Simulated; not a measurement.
# AlB2 (space group P6/mmm), energy against volume

AlB$_{2}$ (space group P6/mmm)

```yaml
crystal:
  lattice:
    - [3.00790, 0.00000, 0.00000]
    - [-1.50395, 2.60492, 0.00000]
    - [0.00000, 0.00000, 3.28978]
  atoms:
    - { symbol: Al, position: [0.00000, 0.00000, 0.00000] }
    - { symbol: B, position: [0.66667, 0.33333, 0.50000] }
    - { symbol: B, position: [0.33333, 0.66667, 0.50000] }
```

The volume is varied about the relaxed value V₀ at fixed cell shape. Symmetry pins the atoms to their sites.

Calculation: PBE (plane waves to 420 eV, PAW, scalar-relativistic). k mesh 18×18×14 (Γ-centred), Fermi-Dirac smearing 0.05 eV. Energies are smeared free energies. Compression counts positive. With the shape held, the modulus is that of even scaling; a crystal free to change shape is softer. AlB2 was relaxed with its symmetry unable to fall. The zero of ΔE is the relaxed starting cell.

| V (Å³/atom) | ΔE (eV/atom) | P (GPa) |
|---|---|---|
| 8.077 | 0.020 | 13.2 |
| 8.206 | 0.011 | 9.5 |
| 8.334 | 0.005 | 6.1 |
| 8.463 | 0.001 | 3.0 |
| 8.592 | 0.000 | 0.0 |
| 8.721 | 0.001 | -2.7 |
| 8.850 | 0.004 | -5.3 |
| 8.979 | 0.010 | -7.7 |
| 9.108 | 0.017 | -9.9 |

Key numbers:

```yaml
pressure_at_the_smallest_volume: 13.2 GPa
energy_cost_of_the_largest_compression: 20 meV/atom
energy_cost_of_the_largest_expansion: 17 meV/atom
Bulk modulus at fixed cell shape B₀ (third-order Birch-Murnaghan fit): 190 GPa
Pressure derivative B₀′ (fit): 3.8
equilibrium_volume_of_the_fit: 8.59 Å³/atom
Pressure for 5 % compression (fit): 10.7 GPa
```

The 9 points together took around 40 core-seconds (rough).

(Under strain, the slope of the energy per volume gives the stress and its curvature an elastic modulus.)
